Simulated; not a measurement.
Ge:
Space group P6₃/mmc (No. 194); a = 2.963 Å, b = 2.963 Å, c = 5.075 Å, α = 90.00°, β = 90.00°, γ = 120.00°

```tsv
atom	site	symmetry	x	y	z
Ge	2c	-6m2	0.3333	0.6667	0.2500
```

Relaxed at zero pressure with PBE in a plane-wave PAW code.

Q: The volume is raised by 3 % and shape and atoms relax at that volume. What pressure results, and how do the axes share the change?

A: -1.7 GPa; a 1.1 %, b 1.1 %, c 0.8 %; the energy rises by 3 meV/atom.

Q: Give the new structure.

A: 
Space group P6₃/mmc (No. 194); a = 2.9959 Å, b = 2.9959 Å, c = 5.1143 Å, α = 90.00°, β = 90.00°, γ = 120.00°

```csv
atom,site,symmetry,x,y,z
Ge,2c,-6m2,0.3333,0.6667,0.2500
```

The phase is kept; no other phase was compared at this pressure.

Space group P6_3/mmc (hcp (Mg type)). A made-up cell: these elements were put on the sites of a structure type; the Crystallography Open Database copy checked does not list it. It is not the phase usual at ambient conditions (space group No. 227). The cell was relaxed with PBE under the symmetry of its start; whether a distortion lowers the energy is not shown.

Potentials: the later of the program's two PAW sets.
